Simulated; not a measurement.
AlCo (CsCl type, Pm-3m), a = b = c = 2.823 Å, α = β = γ = 90.00°.

Relaxed with PBEsol.

Problem. Decompose the optical modes at the zone centre into irreducible representations, and say which are infrared and Raman allowed.

Solution. Point group m-3m: Γ_opt = T1u. Infrared: T1u. Raman: none.

Problem. Assign frequencies (DFPT, PBEsol (plane waves, PAW)).

Solution. T1u 340 cm⁻¹.

The cell was relaxed with PBEsol under the symmetry of its start; of distortions, only those at the zone centre were tested. The workflow began spin-polarised and lost its moments. As this level gives no gap, phonon frequencies hold no LO–TO term and depend on the k-mesh and smearing (Fermi–Dirac, 0.1 eV here).

Potentials: the later of the program's two PAW sets.
